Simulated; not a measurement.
Molecular dynamics on a 1×1×1 supercell (4 atoms) of CuTlO₂ (ordering on zincblende), relaxed with r2SCAN. Forces come from PBEsol: a Langevin thermostat at fixed volume, 200 K, steps of 2 fs. Classical nuclei, no spin polarisation; a few dozen steps show the first response, not equilibrium. The structure comes from a prototype and may be hypothetical.

```yaml
crystal:
  lattice:
    - [1.7204907503, 0.9933257978, 5.6645198955]
    - [-1.7204907503, 0.9933257978, 5.6645198955]
    - [0.0, -1.9866515956, 5.6645198955]
  atoms:
    - { symbol: Cu, position: [1.0079880049, 0.0079880049, 0.0079880049] }
    - { symbol: Tl, position: [0.4939230893, 0.4939230893, 0.4939230893] }
    - { symbol: O, position: [0.3618097096, 0.3618097096, 0.3618097096] }
    - { symbol: O, position: [0.8862791962, 0.8862791962, 0.8862791962] }
kpoints:
  mp_grid: { grid: [4, 4, 4] }
hamiltonian:
  xc: pbesol
scf:
  occupations: { method: fermi_dirac, width: 0.02 }
md:
  ensemble: nvt_langevin
  temperature: 200
  timestep: 2.0
  n_steps: 40
  initial_velocities: maxwell_boltzmann
  seed: 7162
```

Run as `dft run input.yaml --threads 4 --pin off --max-ram 3686MiB --backend cpu --events-out ev --progress --plain --runs-dir out`. It took 42 s on 4 threads of Arm Neoverse V1, on a shared host; peak host memory 0.45 GiB.

```
step  t (fs)  T (K)  free energy F from step 0 (meV/atom)  kinetic energy (meV/atom)  largest force (eV/Å)
   0       0    150                                   0.0                       19.4                  0.25
   1       2    132                                   0.0                       17.1                  0.24
   2       4    143                                   0.2                       18.5                  0.26
   3       6    134                                   0.7                       17.3                  0.30
   4       8    120                                   1.4                       15.6                  0.34
   5      10     91                                   2.1                       11.8                  0.38
   6      12     98                                   2.9                       12.6                  0.42
   7      14     81                                   3.6                       10.5                  0.44
   8      16     87                                   4.1                       11.2                  0.46
   9      18     57                                   4.4                        7.4                  0.47
  10      20     76                                   4.3                        9.8                  0.46
  11      22     96                                   3.8                       12.4                  0.44
  12      24     89                                   3.3                       11.5                  0.41
  13      26     91                                   2.9                       11.8                  0.38
  14      28    113                                   2.5                       14.7                  0.34
  15      30    125                                   2.0                       16.1                  0.30
  16      32    118                                   1.7                       15.3                  0.27
  17      34    127                                   1.6                       16.4                  0.27
  18      36     99                                   1.6                       12.8                  0.28
  19      38     91                                   1.6                       11.7                  0.29
  20      40     99                                   1.8                       12.8                  0.30
  21      42    128                                   2.0                       16.6                  0.33
  22      44    129                                   2.3                       16.7                  0.36
  23      46    108                                   2.5                       13.9                  0.38
  24      48     92                                   2.6                       11.9                  0.40
  25      50     86                                   2.6                       11.1                  0.42
  26      52    106                                   2.5                       13.7                  0.42
  27      54    109                                   2.2                       14.1                  0.42
  28      56    108                                   1.9                       13.9                  0.41
  29      58    102                                   1.5                       13.2                  0.39
  30      60    134                                   1.1                       17.3                  0.36
  31      62    156                                   0.8                       20.2                  0.33
  32      64    151                                   0.6                       19.5                  0.30
  33      66    135                                   0.5                       17.4                  0.25
  34      68    153                                   0.6                       19.8                  0.21
  35      70    143                                   0.8                       18.4                  0.21
  36      72    150                                   1.1                       19.4                  0.22
  37      74    134                                   1.5                       17.3                  0.23
  38      76     97                                   2.1                       12.6                  0.26
  39      78     81                                   2.8                       10.5                  0.29
  40      80     91                                   3.5                       11.8                  0.32
```

The temperature starts at 150 K, is lowest at step 9 (57 K, 18 fs) and ends at 91 K. The first value is 3/4 of the setting, since velocities are drawn without the motion of the centre of mass and T is counted over all atoms. By the last step the atoms have moved 0.12 Å in the root mean square, the drift of the whole cell taken out, 0.18 Å at most.

Positions (Å) and forces (eV/Å) at step 40:
```
Cu   1.782   0.971   5.747    -0.037   0.029   0.211
Tl  -0.001  -0.080   8.395     0.080  -0.246  -0.084
O    0.057   0.170   6.155     0.021  -0.084  -0.030
O    0.016  -0.112  15.110    -0.064   0.301  -0.097
```
